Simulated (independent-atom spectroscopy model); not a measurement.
Model calculation of the angle-resolved photoelectron peak ratio of a uniform film on a substrate, with effective attenuation lengths from TPP-2M inelastic mean free paths (nominal band gaps) corrected for elastic scattering by the single-scattering albedo, Dirac-Hartree-Slater cross sections, magic-angle geometry in the dipole approximation. Angles are from the surface normal. Film SiO₂ (2.04 g/cm³) on InP (4.81 g/cm³), photon energy 1486.7 eV, peaks O 1s (film) and In 3d5/2 (substrate).

Attenuation lengths: 2.65 nm for the film peak in the film, 2.86 nm for the substrate peak in the film and 1.98 nm in the substrate.

Q: The model is R = R∞·[1 − exp(−d/(L_f cos θ))]/exp(−d/(L_s cos θ)), with L_f and L_s the lengths of the film and substrate peaks in the film, and R∞ = 0.6139 the ratio of the two bulk signals. How thick is the film?

| emission angle (°) | film/substrate ratio |
| --- | --- |
| 0 | 4.48 |
| 10 | 4.65 |
| 20 | 5.21 |
| 30 | 6.42 |
| 40 | 9.01 |
| 45 | 11.5 |
| 50 | 15.6 |
| 55 | 23.4 |

A: d = 6.0 nm. At normal emission 1 − exp(−d/L_f) = 0.896 and exp(−d/L_s) = 0.123, which gives R ≈ 4.48.
